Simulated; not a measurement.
## How far is PAW off for ScHg?

```
Sc Hg
1.0
     3.50559    0.00000    0.00000
     0.00000    3.50559    0.00000
     0.00000    0.00000    3.50559
Sc Hg
1 1
Direct
  0.50000 0.50000 0.50000
  0.00000 0.00000 0.00000
```

Atom numbers follow the list: Sc1, Hg2.

The cell is the one relaxed in the Materials Project (mp-11471), not relaxed further here; entries there can be hypothetical.

Spin polarisation is left out, and whether a magnetic state lies lower isn't shown here.

Spin–orbit coupling is left out, though it moves levels of the heavy atoms by tenths of an eV or more.

Methods: DFT, LDA, PAW with the program's default frozen-core files, scalar-relativistic; DFT, LDA, all-electron PAW with datasets made for the crystal, scalar-relativistic; DFT, LDA, all-electron LAPW, scalar-relativistic.

For PAW: a Γ-centred 9×9×9 k mesh, Fermi–Dirac smearing of 0.05 eV, cutoff 420 eV, no spin polarisation; the PAW files were made with PBE, and the program remakes their frozen cores for this functional. The crystal-made all-electron datasets (AE datasets) take a cutoff of 260 eV at this cell. LAPW targets a basis error of 0.25 meV/atom. The runs share mesh, smearing and spin set-up. Plane-wave (PAW) pressures include the program's estimate of the Pulay term.

Stress and pressure are positive in compression.

Levels count from the Fermi level.

```
                      quantity     PAW  AE datasets    LAPW
                pressure (GPa)   -5.59        -5.58   -5.58
highest filled level at X (eV)  -0.031       -0.032  -0.032
  lowest empty level at X (eV)   0.750        0.750   0.750
highest filled level at M (eV)  -0.920       -0.918  -0.918
  lowest empty level at M (eV)   0.548        0.549   0.549
highest filled level at R (eV)  -1.009       -1.011  -1.012
  lowest empty level at R (eV)   2.883        2.882   2.882
```

PAW's pressure differs from the LAPW value by -0.02 GPa. Datasets made for the crystal and LAPW share parts of one code, so their agreement isn't an independent check.

Time and hardware: 3 timed runs behind this (inputs of 2 atoms) took 9.5 to 15 s of wall time each, on one thread (processor not recorded). The program was a development build.
